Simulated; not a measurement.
Input file for the program:

Input:
```yaml
crystal:
  lattice:
    - [0.0, 2.8341302313, 2.8341302313]
    - [2.8341302313, 0.0, 2.8341302313]
    - [2.8341302313, 2.8341302313, 0.0]
  atoms:
    - { symbol: Ag, position: [0.0, 0.0, 0.0] }
    - { symbol: Zr, position: [0.5, 0.5, 0.5] }
kpoints:
  mp_grid: { grid: [12, 12, 12] }
  band_path:
    path:
      - [[0.0, 0.0, 0.0], [0.5, 0.0, 0.5], [0.625, 0.25, 0.625]]  # Γ-X-U
      - [[0.375, 0.375, 0.75], [0.0, 0.0, 0.0], [0.5, 0.5, 0.5], [0.5, 0.25, 0.75], [0.5, 0.0, 0.5]]  # K-Γ-L-W-X
    npoints: 18
basis: { xc_grid: 2 }
hamiltonian:
  xc: pbe
  pseudopotentials: { paw: { folder: ./paw }, kind: paw }
scf:
  n_extra_bands: 8
  convergence: { dr2_threshold: 0.0000000001 }
  occupations: { method: gaussian, width: 0.1 }
checkpoint: { write: metal.run }
output:
  forces: true
  stress: true
  eigenvalues: true
  cutoff_correction: 700 eV
  dos:
    e_range: [-15.0, 12.0]
    de: 0.05
    nscf_kmesh: { grid: [19, 19, 19] }
    projected: { site_lists: { cell: [Ag, Zr] } }
```

Output (shortened):

```
Pseudopotential: Ag, paw, valence charge 19
Pseudopotential: Zr, paw, valence charge 12
Functional definition: PBE
Crystal: 2 atoms, lattice volume = 45.529 Å³
Basis set: ecut = 420 eV, 893 PW (Γ), exchange–correlation on 54×54×54 points (8 copies of the dense FFT grid, shifted against one another)
Bands: 24, of which v1, the nominal top of the filled ones, is band 16 counted from 1 (15 counted from 0)
Symmetry: 48 space group operations
Space group: Fm-3m (ITA 225), of the structure as read, at distance tolerance 3.6e-5 Å
k-points: 72 of 1728
SCF iter   1: F=—  HF=-11776.562429 eV  |F-HF|=—  |Δ(HF+E_count)|=         —  Δρ=1.79e-1  dr2=2.02e1  ethr=3.10e-3  ⟨swp⟩=5.6  Hψ=7273  notcnv=0  defer=19
preconditioner: auto → Kerker (q_TF=auto, 2.559 Å⁻¹)
SCF iter   2: F=—  HF=-11774.510071 eV  |F-HF|=—  |Δ(HF+E_count)|=    2.05e0  Δρ=8.39e-2  dr2=5.24e0  ethr=3.10e-3  ⟨swp⟩=2.1  Hψ=3782  notcnv=0  defer=181
SCF iter   3: F=—  HF=-11773.707573 eV  |F-HF|=—  |Δ(HF+E_count)|=   8.02e-1  Δρ=2.50e-2  dr2=6.01e-1  ethr=3.10e-3  ⟨swp⟩=2.1  Hψ=2970  notcnv=0  defer=177
SCF iter   4: F=—  HF=-11773.574626 eV  |F-HF|=—  |Δ(HF+E_count)|=   1.33e-1  Δρ=4.80e-3  dr2=1.52e-2  ethr=1.94e-3  ⟨swp⟩=2.0  Hψ=2671  notcnv=0  defer=176
SCF iter   5: F=—  HF=-11773.572475 eV  |F-HF|=—  |Δ(HF+E_count)|=   2.15e-3  Δρ=1.02e-3  dr2=4.07e-4  ethr=4.90e-5  ⟨swp⟩=2.0  Hψ=1780  notcnv=0  defer=176
SCF iter   6: F=—  HF=-11773.572547 eV  |F-HF|=—  |Δ(HF+E_count)|=   7.25e-5  Δρ=2.04e-4  dr2=2.46e-5  ethr=1.31e-6  ⟨swp⟩=2.1  Hψ=2119  notcnv=0  defer=176
SCF iter   7: F=—  HF=-11773.572551 eV  |F-HF|=—  |Δ(HF+E_count)|=   4.28e-6  Δρ=4.21e-5  dr2=1.04e-6  ethr=7.95e-8  ⟨swp⟩=2.0  Hψ=1769  notcnv=0  defer=176
SCF iter   8: F=—  HF=-11773.572552 eV  |F-HF|=—  |Δ(HF+E_count)|=   3.59e-7  Δρ=9.94e-6  dr2=6.28e-8  ethr=3.36e-9  ⟨swp⟩=2.4  Hψ=2024  notcnv=0  defer=176
SCF iter  10: F=-11773.572552 eV  HF=-11773.572552 eV  |F-HF|=2.00e-11  |Δ(HF+E_count)|=  1.47e-10  Δρ=3.03e-7  dr2=4.63e-11  ethr=1.00e-12  ⟨swp⟩=9.0  Hψ=8588  notcnv=0
SCF 1 converged in 10 iterations: F = -11773.572552 eV  dr2 = 4.63e-11
NSCF: frozen V_eff on 110 k-points
NSCF: frozen V_eff on 220 k-points
SCF converged after 10 iterations
Free energy (F): -11773.572552 eV
Harris-Foulkes:  -11773.572552 eV  (|F-HF|=2.00e-11)
Internal energy: -11773.557053 eV  (E = F + TS)
E sigma→0 (E₀):  -11773.564802 eV
Entropy (-TS):   -0.015499 eV (-7.749 meV/atom)
Estimated correction to a cutoff of 700 eV: -0.002561 eV
Fermi energy:    13.460457 eV
--- Per-component energies (eV) ---
  E_band       = -433.822318
  E_kinetic    = 780.624958
  E_local      = -3368.011686  (includes V_loc(G=0)·N_el)
  E_nonlocal   = 104.108270
  E_hartree    = 1512.917222
  E_xc         = -313.296677
  E_vxc        = -383.499780  (∫ρ·V_xc dr)
  E_paw        = -6917.750475  (= ΣΔE_a)
  E_vpaw       = -592.878568  (= ΣTr[D̂ρ^β])
  E_aug_tail   = 0.000345  (compensation charges beyond the density's cutoff)
  E_ewald      = -3572.149011
  E_smearing   = -0.015499  (= −TS)
  E_closure    =  0.000000  (closes the sum)
  Σ components = -11773.572552   (vs F -11773.572552, Δ=0.00e0)
  [band-id]    e_kinetic+e_local+e_nonlocal+2·e_hartree+e_vxc+e_vpaw+e_augmentation_tail = -433.822017   (vs E_band -433.822318, Δ=3.01e-4)
--- Forces (eV/Å), atoms counted from 1 ---
  atom   1  Ag     0.00000000     0.00000000     0.00000000
  atom   2  Zr     0.00000000     0.00000000     0.00000000
  max |Σ_I F_I| component: 0.0 eV/Å
--- Stress (GPa, compression-positive) ---
        0.006801       0.000000       0.000000
        0.000000       0.006801       0.000000
        0.000000       0.000000       0.006801
  P = ⅓ Tr σ = 0.0068 GPa (0.068 kbar)
--- Band table (eV; the first three rows and the last of 72) ---
  k-point 0: bands = ["-79.3938", "-42.8320", "-42.8320", "-42.8320", "-36.1977", "-14.1329", "-14.1329", "-14.1329", "7.1066", "7.6228", "7.6228", "7.9610", "7.9610", "7.9610", "14.8102", "14.8102", "14.8102", "16.1500", "16.1500", "21.0867", "21.1780", …
  k-point 1: bands = ["-79.3938", "-42.8322", "-42.8320", "-42.8320", "-36.1970", "-14.1403", "-14.1347", "-14.1347", "7.2309", "7.6597", "7.6597", "7.9675", "7.9908", "7.9908", "14.6585", "14.7902", "14.7902", "15.9279", "15.9279", "20.7600", "21.2979", …
  k-point 2: bands = ["-79.3938", "-42.8328", "-42.8320", "-42.8320", "-36.1952", "-14.1604", "-14.1395", "-14.1395", "7.5870", "7.7639", "7.7639", "7.9987", "8.0754", "8.0754", "14.2436", "14.6472", "14.6472", "15.5107", "15.5107", "19.7870", "21.8145", …
  k-point 71: bands = ["-79.3937", "-42.8335", "-42.8335", "-42.8332", "-36.1878", "-14.1974", "-14.1974", "-14.1817", "7.8456", "8.0938", "8.0938", "8.1734", "8.6533", "10.6949", "13.1216", "13.1216", "13.3512", "15.8755", "16.7981", "16.7981", "17.9882", …
```

Cost: very roughly 26 core-seconds on shared cores.

The start of the workflow was typed in or built on a structure type; neither database checked (COD, Materials Project) lists it. COD files the formula under space group No. 129, so this cell is another polymorph or a model. Whether it is the stable phase at ambient conditions was not checked. The cell was relaxed with PBE under the symmetry of its start; whether a distortion lowers the energy is not shown. No spin polarisation was allowed. Its formation energy is positive at this level, so the cell may be metastable or incomplete. Spin–orbit coupling is left out wherever it is not named.

Potentials: the earlier of the program's two PAW sets.

The program is a plane-wave DFT code.
